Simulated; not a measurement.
Rb₂S:
```xyz
3
Lattice="0.0000 3.8851 3.8851 3.8851 0.0000 3.8851 3.8851 3.8851 0.0000" Properties=species:S:1:pos:R:3 pbc="T T T"
Rb     5.8277     5.8277     5.8277
Rb     1.9426     1.9426     1.9426
S      0.0000     0.0000     0.0000
```

Relaxed with r²SCAN.

Question: Which orbitals make up the states near the band edges in DFT-r²SCAN with PAW potentials?

Answer: Top 1 eV of the valence band: S 3p 89 %, Rb 5s 6 %. Bottom 1 eV of the conduction band: Rb 5s 69 %, S 3s 13 %, S 3p 9 %. Projections are on Löwdin-orthogonalised atomic valence shells; empty p or d shells of many metals are not among them.

Question: Tabulate the density of states.

Answer: States/eV per cell of 3 atoms, in 0.25 eV bins, energy from the valence-band maximum.

```
E (eV)  total   S 3p  Rb 5s  S 3s
------  -----  -----  -----  ----
-7.85    0.00   0.00   0.00  0.00
-7.60    0.00   0.00   0.00  0.00
-7.35    0.00   0.00   0.00  0.00
-7.10    0.00   0.00   0.00  0.00
-6.85    0.00   0.00   0.00  0.00
-6.60    0.00   0.00   0.00  0.00
-6.35    0.00   0.00   0.00  0.00
-6.10    0.00   0.00   0.00  0.00
-5.85    0.00   0.00   0.00  0.00
-5.60    0.00   0.00   0.00  0.00
-5.35    0.00   0.00   0.00  0.00
-5.10    0.00   0.00   0.00  0.00
-4.85    0.00   0.00   0.00  0.00
-4.60    0.00   0.00   0.00  0.00
-4.35    0.00   0.00   0.00  0.00
-4.10    0.00   0.00   0.00  0.00
-3.85    0.00   0.00   0.00  0.00
-3.60    0.00   0.00   0.00  0.00
-3.35    0.00   0.00   0.00  0.00
-3.10    0.00   0.00   0.00  0.00
-2.85    0.00   0.00   0.00  0.00
-2.60    0.00   0.00   0.00  0.00
-2.35    0.00   0.00   0.00  0.00
-2.10    0.00   0.00   0.00  0.00
-1.85    0.00   0.00   0.00  0.00
-1.60    0.00   0.00   0.00  0.00
-1.35    0.00   0.00   0.00  0.00
-1.10    0.00   0.00   0.00  0.00
-0.85    0.00   0.00   0.00  0.00
-0.60    5.13   4.15   0.76  0.03
-0.35    7.07   6.21   0.57  0.01
-0.10   11.80  11.10   0.19  0.00
0.15     0.00   0.00   0.00  0.00
0.40     0.00   0.00   0.00  0.00
0.65     0.00   0.00   0.00  0.00
0.90     0.00   0.00   0.00  0.00
1.15     0.00   0.00   0.00  0.00
1.40     0.00   0.00   0.00  0.00
1.65     0.00   0.00   0.00  0.00
1.90     0.00   0.00   0.00  0.00
2.15     0.00   0.00   0.00  0.00
2.40     0.01   0.00   0.01  0.00
2.65     0.10   0.00   0.07  0.01
2.90     0.17   0.01   0.12  0.02
3.15     0.26   0.03   0.18  0.03
3.40     0.90   0.05   0.29  0.04
3.65     4.00   0.26   1.29  0.09
3.90     2.25   0.23   1.06  0.06
4.15     0.32   0.04   0.18  0.00
4.40     0.00   0.00   0.00  0.00
4.65     0.00   0.00   0.00  0.00
4.90     0.42   0.01   0.06  0.01
5.15     2.32   0.04   0.34  0.04
5.40     4.71   0.15   1.67  0.12
5.65     3.39   0.11   0.86  0.03
5.90     5.46   0.22   1.28  0.01
6.15     3.54   0.11   1.00  0.01
6.40     2.97   0.03   0.56  0.01
6.65     1.01   0.01   0.10  0.00
6.90     1.62   0.02   0.15  0.00
7.15     6.26   0.08   0.46  0.02
```

Space group Fm-3m (anti-fluorite). The workflow started from a Materials Project entry (that database holds measured and hypothetical structures alike); the Crystallography Open Database files this formula in space group No. 225, but the cells were not matched. Its standing as an ambient phase is unchecked. Symmetry was held in the r²SCAN relaxation; its stability against distortions is not shown here. Scalar-relativistic: spin–orbit coupling is off unless named, which matters more the heavier the elements.

Potentials: the later of the program's two PAW sets.
